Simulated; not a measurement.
CeS:
```
CELL_PARAMETERS angstrom
      0.00000     2.80089     2.80089
      2.80089     0.00000     2.80089
      2.80089     2.80089     0.00000
ATOMIC_POSITIONS crystal
  Ce 0.00000 0.00000 0.00000
  S  0.50000 0.50000 0.50000
```

Relaxed with PBEsol. Special points in fractions of this cell's reciprocal vectors: Γ (0.000, 0.000, 0.000); X (0.500, 0.000, 0.500); U (0.625, 0.250, 0.625); K (0.375, 0.375, 0.750); L (0.500, 0.500, 0.500); W (0.500, 0.250, 0.750).

List the band energies nearest the Fermi level at these points for PBEsol (plane waves, PAW).

In eV from the Fermi level; about four levels below and three above (degenerate sets whole), none deeper than 8.9 eV; points with the same levels are listed once.

| k | below | above |
|---|---|---|
| Γ | -3.24 -3.24 -3.24 | 0.06 0.19 0.19 0.19 |
| X | -3.48 -3.20 -3.20 -2.09 | 0.31 0.32 0.41 0.41 |
| U | -4.49 -4.04 -3.63 -0.77 | 0.23 0.27 0.38 |
| L | -6.03 -4.90 -4.90 | 0.03 0.18 0.18 |
| W | -3.65 -3.65 -0.16 -0.16 | 0.36 0.36 0.43 |

Space group Fm-3m (rock salt). The workflow started from an entry of the Crystallography Open Database (COD). Whether it is the stable phase at ambient conditions was not checked. The cell was relaxed with PBEsol under the symmetry of its start; its stability against distortions is not shown here. The workflow began spin-polarised and lost its moments, so these are the bands of a non-magnetic state with itinerant 4f electrons, and a magnetic state of lower energy isn't ruled out. Real CeS has localised 4f moments, and its measured cubic cell (5.778 Å) is larger than the relaxed one. The cell computed holds one magnetic atom, so no antiferromagnetic order was within reach. The 4f shell is in the valence. No Hubbard U is applied. Spin–orbit coupling is left out wherever it is not named.

Potentials: the later of the program's two PAW sets.
